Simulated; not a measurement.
BaTiO$_{3}$:
```
CELL_PARAMETERS angstrom
      3.92699     0.00000     0.00000
      0.00000     3.92699     0.00000
      0.00000     0.00000     3.97455
ATOMIC_POSITIONS crystal
  Ba 0.50000 0.50000 0.57954
  Ti 0.00000 0.00000 0.09173
  O  0.00000 0.50000 0.06513
  O  0.50000 0.00000 0.06513
  O  0.00000 0.00000 0.55846
```

Tensor components refer to the Cartesian frame of this cell.

Q: Give the high-frequency dielectric tensor and the Born effective charge tensors of the independent atoms from DFPT, plane-wave PAW LDA.

A: 
ε∞:
```
6.56  0.00  0.00
0.00  6.56  0.00
0.00  0.00  6.04
```
Z* of atom 1 (Ba), rows: field, columns: displacement, in e:
```
2.77  0.00  0.00
0.00  2.77  0.00
0.00  0.00  2.83
```
Z* of atom 2 (Ti), rows: field, columns: displacement, in e:
```
7.15  0.00  0.00
0.00  7.15  0.00
0.00  0.00  6.26
```
Z* of atom 3 (O), rows: field, columns: displacement, in e:
```
-2.17   0.00   0.00
 0.00  -5.66   0.00
 0.00   0.00  -2.03
```
Z* of atom 5 (O), rows: field, columns: displacement, in e:
```
-2.09   0.00   0.00
 0.00  -2.09   0.00
 0.00   0.00  -5.02
```

Space group P4mm. The LDA relaxation kept the symmetry of its start. At this level the phase is dynamically unstable (imaginary phonons). No spin polarisation was allowed. Scalar-relativistic: spin–orbit coupling is off unless named, which matters more the heavier the elements.

Potentials: the earlier of the program's two PAW sets. The files were generated under PBE; for other functionals the program regenerates the frozen cores, and for LDA and PBEsol the local potential too.
